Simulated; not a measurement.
According to DFT-r²SCAN with PAW potentials, ZnS in the NiAs type structure (P6_3/mmc) relaxes to a = 3.590 Å, c = 5.880 Å. Zn has 6 nearest neighbours from 2.54 Å (octahedral); S has 6 nearest neighbours from 2.54 Å (trigonal prismatic). Its formation energy from the elements is -0.64 eV/atom, with no fitted shifts.

The Kohn–Sham gap is 0.82 eV (indirect). The valence maximum lies on the Γ–M line, 36 % of the way from Γ and the conduction minimum at K (2 equivalent valleys). The screened hybrid HSE06 puts the gap at 1.48 eV. Electrons at the band edge weigh 0.21, 0.31, 0.31 mₑ (principal values). The hole mass is 0.21, 1.1, 3.5 mₑ (principal values).

The bulk modulus is 97.4 GPa. The relaxed-ion elastic constants in GPa are C11 = 142, C12 = 87.7, C13 = 58.0, C33 = 188, C44 = 0.1. Bader charges are Zn +1.04, S -1.04 e.

The start of the workflow was typed in or built on a structure type; neither database checked (COD, Materials Project) lists it. It is not the phase usual at ambient conditions (space group No. 186, 216). Symmetry was held in the r²SCAN relaxation; whether a distortion lowers the energy is not shown. The references are the lowest solids computed at this level, not always the standard phases.

Potentials: the later of the program's two PAW sets.
